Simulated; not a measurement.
SiO2:
```
SiO2
1.0
    0.00000     3.73036     3.73036
    3.73036     0.00000     3.73036
    3.73036     3.73036     0.00000
Si O
2 4
Direct
  0.75000   0.75000   0.75000
  0.50000   0.50000   0.50000
  0.62500   0.62500   0.12500
  0.62500   0.12500   0.62500
  0.62500   0.62500   0.62500
  0.12500   0.62500   0.62500
```

Relaxed with PBE.

Q: Give the optical modes at the zone centre with their infrared and Raman activity from DFPT, PBE (plane waves, PAW).

A: Transverse frequencies, without the LO–TO term; a row sums one degenerate level.

```tsv
ω (cm⁻¹)	degeneracy	IR ((D/Å)²/amu)	Raman (Å⁴/amu)	activity	symmetry
86i	3	0.00	0	silent	T2u
340	2	0.00	0	silent	Eu
405	3	28.51	0	IR	T1u
735	3	0.00	1.7	Raman	T2g
1088	3	104.22	0	IR	T1u
1171	1	0.00	0	silent	A2u
```

Q: How high does the top mode go among those that the LO–TO term moves?

A: 1245 cm⁻¹ for q along x.

Space group Fd-3m. This is a known high-temperature phase of the composition, computed here at zero pressure and temperature. The cell was relaxed with PBE under the symmetry of its start. At this level the phase is dynamically unstable (imaginary phonons).

Potentials: the later of the program's two PAW sets.
